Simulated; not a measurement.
Input:

MgO:
```cif
data_MgO
_chemical_formula_sum 'O1 Mg1'
_space_group_name_H-M_alt 'P 1'
_space_group_IT_number 1
_cell_length_a 2.97112
_cell_length_b 2.97112
_cell_length_c 2.97112
_cell_angle_alpha 60.000
_cell_angle_beta 60.000
_cell_angle_gamma 60.000
loop_
_space_group_symop_operation_xyz
  'x, y, z'
loop_
_atom_site_label
_atom_site_type_symbol
_atom_site_fract_x
_atom_site_fract_y
_atom_site_fract_z
_atom_site_occupancy
O1 O 0.00000 0.00000 0.00000 1
Mg1 Mg 0.50000 0.50000 0.50000 1
```

This is the HSE06-relaxed structure.

Problem. All from plane-wave PAW HSE06, unless another level is named. Predict the band gap.

Solution. 6.56 eV (direct).

Problem. Next, the valence-band maximum?

Solution. at Γ.

Space group Fm-3m (rock salt). Symmetry was held in the HSE06 relaxation. The hybrid was solved on an 8×8×8 mesh and along the band path; its band edges are the extreme levels among these.

Potentials: the later of the program's two PAW sets.
